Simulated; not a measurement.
MgS:
```
CELL_PARAMETERS angstrom
     10.38676     0.00000     0.00000
      0.00000     3.67283     0.00000
      0.00000     0.00000     3.67349
ATOMIC_POSITIONS crystal
  Mg 0.12501 0.25000 0.24979
  Mg 0.37499 0.75000 0.74979
  Mg 0.87499 0.75000 0.75021
  Mg 0.62501 0.25000 0.25021
  S  0.87500 0.25000 0.25017
  S  0.62500 0.75000 0.75017
  S  0.12500 0.75000 0.74983
  S  0.37500 0.25000 0.24983
```

Relaxed with HSE06. Special points in fractions of this cell's reciprocal vectors: Γ (0.000, 0.000, 0.000); X (0.500, 0.000, 0.000); S (0.500, 0.500, 0.000); Y (0.000, 0.500, 0.000); Z (0.000, 0.000, 0.500); U (0.500, 0.000, 0.500); R (0.500, 0.500, 0.500); T (0.000, 0.500, 0.500).

Problem. List the band energies nearest the valence-band maximum at these points for plane-wave PAW HSE06.

Solution. In eV from the valence-band maximum; about four levels below and three above (degenerate sets whole), none deeper than 8.9 eV; Z has the same levels as Y and is not listed.

```
k                                   below                above
-  --------------------------------------  -------------------
Γ  -1.07 -1.07 -1.06 -1.06 0.00 0.00 0.00       3.81 4.87 5.32
X                 -0.36 -0.36 -0.35 -0.35  4.49 4.49 5.65 5.65
S                 -0.68 -0.68 -0.68 -0.68  6.41 6.41 6.41 6.41
Y                 -0.66 -0.66 -0.66 -0.66  5.57 5.57 6.80 6.80
U                 -0.68 -0.68 -0.67 -0.67  6.41 6.41 6.41 6.41
R                 -2.22 -2.22 -2.22 -2.22  4.87 4.87 4.87 4.87
T                 -1.86 -1.86 -1.85 -1.85  3.82 3.82 5.32 5.32
```

Space group Fm-3m (rock salt). Symmetry was held in the HSE06 relaxation. The hybrid was solved on a coarse mesh, the path and, where they were found, the r²SCAN edge points; its band edges are the extreme levels among these. Point labels follow this cell, which holds four primitive cells of rock salt, so bands are folded: the lowest conduction level at Γ comes from the X point of the primitive fcc cell, where the gap is indirect.

Potentials: the later of the program's two PAW sets.
